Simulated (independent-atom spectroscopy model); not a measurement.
**ZnAs₂: neutron scattering length density**

Material: ZnAs₂, density 5.121 g/cm³ (from a DFT-relaxed cell). Computed from tabulated neutron scattering lengths and cross sections; absorption goes as the wavelength, and magnetic scattering is left out.

Wavelength 2.5 Å.

| Item | Value |
| --- | --- |
| Scattering length density | 2.70 × 10⁻⁶ Å⁻² |
| Critical q | 0.0116 Å⁻¹ |
| Absorption coefficient | 0.201 cm⁻¹ |
| Incoherent coefficient | 0.00282 cm⁻¹ |
| N × coherent cross section (no crystal structure) | 0.214 cm⁻¹ |
| 1/e length, absorption and incoherent | 49.0 mm |
| X-ray scattering length density at Cu Kα (rₑNΣf₁, Henke) | 37.4 × 10⁻⁶ Å⁻² |
